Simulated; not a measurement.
This run works on a generated trial structure, not on a known crystal.

Input and command of a plane-wave DFT calculation:

```yaml
crystal:
  lattice:
    - [4.39752074, 0.0, 0.0]
    - [0.0, 4.39752074, 0.0]
    - [0.0, 0.0, 10.36179017]
  atoms:
    - { symbol: In, position: [0.0, 0.5, 0.1285345] }
    - { symbol: In, position: [0.5, 0.5, 0.5] }
    - { symbol: In, position: [0.0, 0.0, 0.5] }
    - { symbol: In, position: [0.5, 0.0, 0.8714655] }
    - { symbol: Te, position: [0.5, 0.0, 0.23660941] }
    - { symbol: Te, position: [0.0, 0.5, 0.76339059] }
    - { symbol: O, position: [0.5, 0.0, 0.63291323] }
    - { symbol: O, position: [0.0, 0.0, 0.0] }
    - { symbol: O, position: [0.0, 0.5, 0.36708677] }
    - { symbol: O, position: [0.5, 0.5, 0.0] }
basis:
  ecutwfc: 420
kpoints:
  mp_grid: { grid: [3, 3, 2] }
hamiltonian:
  xc: pbe
scf:
  occupations: { method: gaussian, width: 0.15 }
  lower_state_search: "off"
output:
  forces: true
  stress: true
  eigenvalues: true
relax:
  adjacent_minimum: "off"
  f_tol: 0.08
  max_steps: 16
  cell: { stress_tol: 0.8 }
```

```bash
dft run input.yaml --threads 1 --pin off --max-ram 2560MiB --backend cpu --events-out ev --progress --plain --runs-dir out
```

Processor: Intel(R) Xeon(R) Platinum 8488C (Sapphire Rapids), 1 thread, on a host shared with other jobs.

Q: How long does it run, and how much memory does it take?

A: About 70 s, peak memory 0.55 GiB. It solves 65 bands at 6 k points (after reduction by symmetry) with about 3737 plane waves (on the last cell), in 106 SCF iterations over 14 ionic steps.
